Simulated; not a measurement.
A run. Input:

Input:
```yaml
crystal:
  lattice:
    - [0.0, 2.5406787563, 2.5406787563]
    - [2.5406787563, 0.0, 2.5406787563]
    - [2.5406787563, 2.5406787563, 0.0]
  atoms:
    - { symbol: Be, position: [0.0, 0.0, 0.0] }
    - { symbol: Se, position: [0.25, 0.25, 0.25] }
kpoints:
  mp_grid: { grid: [9, 9, 9] }
basis: { xc_grid: 2 }
hamiltonian:
  xc: lda
  pseudopotentials: { paw: { folder: ./paw }, kind: paw }
scf:
  occupations: { method: gaussian, width: 0.01 }
relax:
  f_tol: 0.002
  max_steps: 60
  cell: { stress_tol: 0.015 }
output: { eigenvalues: true }
```

Output (shortened):

```
Pseudopotential: Be, paw, valence charge 2
Pseudopotential: Se, paw, valence charge 16
Functional definition: SPW92
Crystal: 2 atoms, lattice volume = 32.800 Å³
Basis set: ecut = 420 eV, 645 PW (Γ), exchange–correlation on 50×50×50 points (8 copies of the dense FFT grid, shifted against one another)
Bands: 13, of which v1, the nominal top of the filled ones, is band 9 counted from 1 (8 counted from 0)
Symmetry: 24 space group operations
Space group: F-43m (ITA 216), of the structure as read, at distance tolerance 3.2e-5 Å
k-points: 35 of 729 (time reversal used)
SCF iter   1: F=—  HF=-5473.329842 eV  |F-HF|=—  |Δ(HF+E_count)|=         —  Δρ=3.93e-2  dr2=5.13e-1  ethr=3.10e-3  ⟨swp⟩=6.0  Hψ=2756  notcnv=0
preconditioner: auto → none
SCF iter   2: F=—  HF=-5473.162747 eV  |F-HF|=—  |Δ(HF+E_count)|=   1.67e-1  Δρ=1.61e-2  dr2=6.81e-2  ethr=2.85e-3  ⟨swp⟩=2.0  Hψ=875  notcnv=0
SCF iter   3: F=—  HF=-5473.143222 eV  |F-HF|=—  |Δ(HF+E_count)|=   1.95e-2  Δρ=2.18e-3  dr2=1.42e-3  ethr=3.78e-4  ⟨swp⟩=2.3  Hψ=716  notcnv=0
SCF iter   4: F=—  HF=-5473.142613 eV  |F-HF|=—  |Δ(HF+E_count)|=   6.09e-4  Δρ=1.06e-3  dr2=1.37e-4  ethr=7.90e-6  ⟨swp⟩=2.0  Hψ=911  notcnv=0
SCF iter   5: F=—  HF=-5473.142600 eV  |F-HF|=—  |Δ(HF+E_count)|=   1.38e-5  Δρ=1.62e-4  dr2=3.30e-6  ethr=7.59e-7  ⟨swp⟩=2.6  Hψ=710  notcnv=0
SCF iter   6: F=—  HF=-5473.142599 eV  |F-HF|=—  |Δ(HF+E_count)|=   2.83e-7  Δρ=1.55e-5  dr2=5.55e-8  ethr=5.56e-10  ⟨swp⟩=3.2  Hψ=1878  notcnv=0
SCF iter   7: F=-5473.142599 eV  HF=-5473.142599 eV  |F-HF|=3.29e-10  |Δ(HF+E_count)|=   1.28e-8  Δρ=2.31e-6  dr2=7.81e-10  ethr=3.08e-10  ⟨swp⟩=2.1  Hψ=1654  notcnv=0
SCF 1 converged in 7 iterations: F = -5473.142599 eV  dr2 = 7.81e-10
relax step   1: F+E_penalty+E_count = -5473.14259928 eV  Δ(F+E_penalty+E_count) = +0.000e0 eV  max|allowed force component| = 1.336e-16 eV/Å  Δτ_max = 0.0000 Å  P = -0.003 GPa  Ω = 32.800 Å³  (7 SCF iters, dr2 threshold 1.00e-7 eV, accepted)
Crystal: 2 atoms, lattice volume = 32.800 Å³
iter 1 solved again at ethr=4.33e-7 eV; its pass at ethr=3.10e-3 eV (dr2=7.79e-5 eV) is discarded
SCF iter   1: F=—  HF=-5473.142599 eV  |F-HF|=—  |Δ(HF+E_count)|=         —  Δρ=2.50e-6  dr2=9.57e-10  ethr=4.33e-7  ⟨swp⟩=2.1  Hψ=3905  notcnv=0
preconditioner: auto → none
SCF iter   2: F=—  HF=-5473.142599 eV  |F-HF|=—  |Δ(HF+E_count)|=   1.63e-7  Δρ=1.10e-6  dr2=1.39e-10  ethr=5.32e-12  ⟨swp⟩=2.9  Hψ=934  notcnv=0
SCF iter   3: F=—  HF=-5473.142599 eV  |F-HF|=—  |Δ(HF+E_count)|=  1.41e-10  Δρ=3.57e-7  dr2=4.58e-11  ethr=1.00e-12  ⟨swp⟩=2.0  Hψ=770  notcnv=0
SCF iter   4: F=—  HF=-5473.142599 eV  |F-HF|=—  |Δ(HF+E_count)|=  2.64e-11  Δρ=8.71e-8  dr2=1.12e-12  ethr=1.00e-12  ⟨swp⟩=3.2  Hψ=1996  notcnv=0
SCF iter   5: F=-5473.142599 eV  HF=-5473.142599 eV  |F-HF|=0.00e0  |Δ(HF+E_count)|=  9.09e-13  Δρ=2.16e-8  dr2=9.62e-14  ethr=1.00e-12  ⟨swp⟩=4.4  Hψ=1561  notcnv=0
SCF 2 converged in 5 iterations: F = -5473.142599 eV  dr2 = 9.62e-14
relax step   2: F+E_penalty+E_count = -5473.14259928 eV  Δ(F+E_penalty+E_count) = -1.073e-10 eV  max|allowed force component| = 2.261e-16 eV/Å  Δτ_max = 0.0000 Å  P = -0.004 GPa  Ω = 32.800 Å³  stress off target by 3.55e-3 GPa  SCF on the basis re-selected at …
basis re-selected at this cell: Δ(F+E_penalty+E_count) = -1.073e-10 eV, ΔP =  0.000 GPa vs the last step
the relaxation is at rest under the 24 symmetry operations that the run kept from its start: a minimum is not shown …
SCF converged after 5 iterations
Stability not checked: this state was not tested for a lower state beside it, because too few of the mixer's solves of this state at the end of the SCF gave a …
Free energy (F): -5473.142599 eV
Harris-Foulkes:  -5473.142599 eV  (|F-HF|=0.00e0)
Internal energy: -5473.142599 eV  (E = F + TS)
E sigma→0 (E₀):  -5473.142599 eV
Fermi energy:    8.150071 eV
--- Per-component energies (eV) ---
  E_band       = -388.171455
  E_kinetic    = 133.286650
  E_local      = -2721.940551  (includes V_loc(G=0)·N_el)
  E_nonlocal   = -346.725291
  E_hartree    = 1427.543968
  E_xc         = -105.554448
  E_vxc        = -112.134350  (∫ρ·V_xc dr)
  E_paw        = -2100.232127  (= ΣΔE_a)
  E_vpaw       = -195.745479  (= ΣTr[D̂ρ^β])
  E_aug_tail   = -0.000363  (compensation charges beyond the density's cutoff)
  E_ewald      = -1761.768085
  E_core_change = 2.247647  (= ΣΔE_core)
  E_smearing   =  0.000000  (= −TS)
  E_closure    =  0.000000  (closes the sum)
  Σ components = -5473.142599   (vs F -5473.142599, Δ=0.00e0)
  [band-id]    e_kinetic+e_local+e_nonlocal+2·e_hartree+e_vxc+e_vpaw+e_augmentation_tail = -388.171447   (vs E_band -388.171455, Δ=7.45e-6)
--- Forces (eV/Å), atoms counted from 1 ---
  atom   1  Be     0.00000000     0.00000000     0.00000000
  atom   2  Se     0.00000000     0.00000000     0.00000000
  max |Σ_I F_I| component: 4.36e-16 eV/Å
--- Stress (GPa, compression-positive) ---
       -0.003554       0.000000       0.000000
        0.000000      -0.003554       0.000000
        0.000000       0.000000      -0.003554
  P = ⅓ Tr σ = -0.0036 GPa (-0.036 kbar)
--- Band table (eV; the first three rows and the last of 35) ---
  k-point 0: bands = ["-40.0076", "-40.0076", "-40.0076", "-40.0005", "-40.0005", "-7.1730", "6.9062", "6.9062", "6.9062", "11.3422", "11.8593", "11.8593", "11.8593"]
  k-point 1: bands = ["-40.0075", "-40.0075", "-40.0075", "-40.0004", "-40.0004", "-7.0454", "5.7677", "6.7238", "6.7238", "11.4690", "12.1575", "12.1575", "12.9008"]
  k-point 2: bands = ["-40.0073", "-40.0072", "-40.0072", "-40.0004", "-40.0004", "-6.6888", "3.8264", "6.3407", "6.3407", "11.4220", "12.6936", "12.6936", "14.8971"]
  k-point 34: bands = ["-40.0070", "-40.0066", "-40.0057", "-40.0007", "-40.0000", "-5.2704", "2.2386", "2.9455", "3.7226", "12.6573", "13.5892", "14.3178", "16.0301"]
--- Relaxed structure (1 steps of the walk, 1 accepted, 1 SCFs on fresh bases) ---
  F+E_penalty+E_count = -5473.14259928 eV   max|allowed force component| = 2.261e-16 eV/Å   (the final SCF, on the basis selected at the relaxed cell)
  cell:  # Å, volume = 32.8004 Å³
    - [0.0, 2.5406787563, 2.5406787563]
    - [2.5406787563, 0.0, 2.5406787563]
    - [2.5406787563, 2.5406787563, 0.0]
  atoms:
    - { symbol: Be, position: [0.0, 0.0, 0.0] }
    - { symbol: Se, position: [0.24999999999999997, 0.24999999999999997, 0.24999999999999997] }
```

Cost: roughly 1.6 core-seconds on shared cores.

The LDA relaxation kept the symmetry of its start. Spin–orbit coupling is left out wherever it is not named.

Potentials: the earlier of the program's two PAW sets. The files were generated under PBE; for other functionals the program regenerates the frozen cores, and for LDA and PBEsol the local potential too.

The program is a plane-wave DFT code.
